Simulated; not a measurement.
**FeNiGe (P6_3/mmc) at 2 levels of theory**

One geometry, relaxed with PBE; plane waves with PAW potentials, scalar-relativistic. Collinear spin, ending at 4.8 μB a primitive cell. Gaps are the least over mesh and band path; pressure is positive in compression.

```cif
data_structure
_symmetry_space_group_name_H-M 'P6_3/mmc'
_symmetry_Int_Tables_number 194
_cell_length_a 4.0802
_cell_length_b 4.0802
_cell_length_c 5.0986
_cell_angle_alpha 90.000
_cell_angle_beta 90.000
_cell_angle_gamma 120.000
_cell_volume 73.51
loop_
_atom_site_label
_atom_site_type_symbol
_atom_site_symmetry_multiplicity
_atom_site_Wyckoff_symbol
_atom_site_fract_x
_atom_site_fract_y
_atom_site_fract_z
_atom_site_occupancy
Fe1 Fe 2 a 0.00000 0.00000 0.50000 1
Ni1 Ni 2 d 0.66667 0.33333 0.25000 1
Ge1 Ge 2 c 0.66667 0.33333 0.75000 1
```

| level | cutoff (eV) | k mesh | gap (eV) | pressure (GPa) | largest moment (μB) |
| --- | --- | --- | --- | --- | --- |
| PBE | 420 | 12×12×8 | 0 | 0.0 | 2.36 |

Q: What comes out on the same cell with r2SCAN?

A:
| level | cutoff (eV) | k mesh | gap (eV) | pressure (GPa) | largest moment (μB) |
| --- | --- | --- | --- | --- | --- |
| r2SCAN | 500 | 12×12×8 | 0 | -1.7 | 2.85 |

The state reached may not be the lowest one.

It was relaxed from a Materials Project cell.

Run times: 3 of the runs behind this (inputs of 6 atoms) needed 3.3 to 13 min of wall time each, on one thread of Arm Neoverse V1. Of these: PBE cell relaxation, 6.2 min; r2SCAN single point, 13 min. The times give a sense of scale, and aren't a controlled comparison. The hosts were shared, so the times are rough. The program was a development build.
